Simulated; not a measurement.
Data:

TaS2:
```cif
data_S12Ta6
_chemical_formula_sum 'Ta6 S12'
_space_group_name_H-M_alt 'R3m :H'
_space_group_IT_number 160
_space_group_name_Hall 'R 3 -2"'
_cell_length_a 3.35791
_cell_length_b 3.35791
_cell_length_c 39.78523
_cell_angle_alpha 90.000
_cell_angle_beta 90.000
_cell_angle_gamma 120.000
loop_
_atom_site_label
_atom_site_type_symbol
_atom_site_symmetry_multiplicity
_atom_site_Wyckoff_symbol
_atom_site_fract_x
_atom_site_fract_y
_atom_site_fract_z
_atom_site_occupancy
Ta1 Ta 3 a 0.00000 0.00000 0.08303 1
Ta2 Ta 3 a 0.00000 0.00000 0.91720 1
S1 S 3 a 0.00000 0.00000 0.37763 1
S2 S 3 a 0.00000 0.00000 0.54474 1
S3 S 3 a 0.00000 0.00000 0.78844 1
S4 S 3 a 0.00000 0.00000 0.62297 1
```
(The calculation used a cell of 6 atoms; values per cell refer to that cell.)

This is the PBE-relaxed structure.

All from DFT-PBE with PAW potentials, unless another level is named. Estimate the electronic character.

metallic (no gap).

Give the formation energy from the elements (no fitted shifts).

-1.06 eV/atom.

Next, the density of states at the Fermi level?

0.61 states/eV per atom (mean over ±0.08 eV).

The first step of the workflow began from a Materials Project structure, measured or hypothetical; the Crystallography Open Database copy checked does not list it. It is not the phase usual at ambient conditions (space group No. 164). Symmetry was held in the PBE relaxation; whether a distortion lowers the energy is not shown. The workflow began spin-polarised and lost its moments. A crystal of weakly bound layers computed without a dispersion correction: the cell and the soft elastic constants depend strongly on that. The references are the lowest solids computed at this level, not always the standard phases. Scalar-relativistic: spin–orbit coupling is off unless named, which matters more the heavier the elements.

Potentials: the later of the program's two PAW sets.
